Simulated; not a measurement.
All numbers below come from an electronic-structure code, DFT PBE, scalar-relativistic, plane waves, PAW. Settings: cutoff 420 eV, Γ-centred meshes spaced at most about 0.3 Å⁻¹, and about 0.25 Å⁻¹ or finer for metals (2π included), Gaussian smearing. No spin polarisation.

These are static total energies at zero pressure.

Two forms of Ge2Rh were relaxed alike.

A. Space group P6/mmm (No. 191), hexagonal, a = 4.520 Å, c = 2.769 Å. Ge is surrounded by 3 Ge at 2.61 Å, 2 Ge at 2.77 Å and 6 Rh at 2.95 Å; Rh is surrounded by 2 Rh at 2.77 Å and 12 Ge at 2.95 Å.

B. Space group Fd-3m (No. 227), cubic, a = 7.419 Å. Ge has 6 Ge at 2.62 Å and 6 Rh at 3.08 Å; Rh has 12 Ge at 3.08 Å and 4 Rh at 3.21 Å.

Question: Which form is favoured at zero pressure, and by what margin per atom?

Answer: A is lower, by 275 meV/atom. A has space group P6/mmm (No. 191), 16.3 Å³/atom and no gap on its mesh; B has the cubic Laves (C15) type, space group Fd-3m (No. 227), 17.0 Å³/atom and no gap. A holds Ge–Ge nets (shortest 2.61 Å); B holds Ge–Ge bonds in all directions (shortest 2.62 Å). The denser one is the lower, and pressure would at first widen the difference. Even the lower one lies +0.24 eV/atom against the reference forms of the elements (uncorrected), so neither is stable at this level. Both come from invented guesses.

Cells relaxed within their symmetry can be saddle points.
